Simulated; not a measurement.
## What moves the field gradients of Cs2ThAs2O8?

Cell of run 1: a refined structure from the COD, atoms as given.

Space group I4_1/amd:1 (No. 141); a = 7.3205, c = 18.6231 Å.

```csv
site,Wyckoff,site symmetry,x,y,z
Cs,8d,.2/m.,0.5000,0.2500,0.1250
Th,4a,-4m2,0.0000,0.0000,0.0000
As,8e,2mm.,0.0000,0.0000,0.1750
O11,16h,.m.,0.0000,0.1826,0.2293
O19,16h,.m.,0.8231,0.0000,0.1170
```

One atom of each set is listed; the run and its k-mesh use a cell of 26 atoms with edges of 10.65, 10.65, 10.65 Å.

Relaxed positions (PBE, cell held):

Cs (0.5000, 0.2500, 0.1250)
Th (0.0000, 0.0000, 0.0000)
As (0.0000, 0.0000, 0.1757)
O11 (0.0000, 0.1850, 0.2313)
O19 (0.8198, 0.0000, 0.1177)

All runs are DFT with the program (plane waves and PAW, scalar-relativistic unless spin–orbit coupling is named, Γ-centred meshes, Fermi–Dirac smearing where given) in this cell.

Run 1: PBE, atoms as given; 420 eV, 5×5×5 k-points, smearing 0.02 eV.
Run 2: PBE, atoms relaxed; 420 eV, 5×5×5 k-points, smearing 0.02 eV.
Run 3: r2SCAN, at the relaxed atoms; 500 eV, 5×5×5 k-points, smearing 0.02 eV.

```csv
run,Cs V_zz (η),Th V_zz (η),As V_zz (η)
1,18.28 (0.95),4.60 (0.00),-2.08 (0.32)
2,18.37 (0.95),14.84 (0.00),2.16 (0.62)
3,?,?,?
```

V_zz in 10²¹ V/m²; 3 of the 5 sets of like atoms are followed.

Question: Estimate the row of run 3.

Answer: Cs: 19.06 (0.91); Th: 16.08 (0.00); As: 2.32 (0.70). It lies nearest to run 2, from whose tensors on these sites it differs by 1.23 at most (largest principal value of the difference, on Th). Taken one at a time, the positions of the atoms (as given or relaxed) move the tensors on these sites by up to 10.24 (largest principal value of the change, on Th), the functional (r2SCAN with its higher cutoff) by 1.23 (Th). On some sites the largest principal value moves to another axis from run to run, and the sign of V_zz can flip with it.

Leaving out spin–orbit coupling shifts gradients on Th by tens of per cent. In runs 1, 3 the atoms aren't at the calculated equilibrium (largest force 1.1, 0.70 eV/Å).

Cost: 3 timed runs behind this (inputs of 26 atoms) took 89 s to 3.4 min of wall time each, on one thread of Intel Xeon 6975P-C (Granite Rapids). Launch command: `dft run input.yaml --threads 1 --pin off --max-ram 3072MiB --backend cpu --events-out ev --progress --plain --runs-dir out`. The hosts were shared, so the times are rough. The program was a development build.
